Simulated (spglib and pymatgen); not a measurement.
# InCl: one structure

Space group Cmcm (No. 63); a = 4.327 Å, b = 12.215 Å, c = 4.434 Å, α = β = γ = 90.00°

```json
[
 {"atom": "In", "site": "4c", "symmetry": "m2m", "x": "0.0000", "y": "0.3903", "z": "0.2500"},
 {"atom": "Cl", "site": "4c", "symmetry": "m2m", "x": "0.0000", "y": "0.1596", "z": "0.2500"}
]
```

### Question
List the spots of the zero-order Laue zone for the beam along [211].

### Answer
one of each Friedel pair, out to 1.00 1/Å (kinematic intensities, thin crystal, no double diffraction; above 0.5 % of the strongest):

```
hkl      g (1/Å)  d (Å)  I (%)
-------  -------  -----  -----
1 -1 -1    0.333  3.002    100
1 -3 1     0.406  2.465     58
2 -4 0     0.566  1.765     58
1 1 -3     0.720  1.389     24
1 -5 3     0.824  1.214    8.9
3 -5 -1    0.836  1.196    8.5
3 -7 1     0.927  1.078    6.5
0 4 -4     0.960  1.042     17
3 -3 -3    0.999  1.001    9.3
```

Structure: Materials Project mp-571555, relaxed with DFT. Worked out with spglib and pymatgen to 0.01 Å.
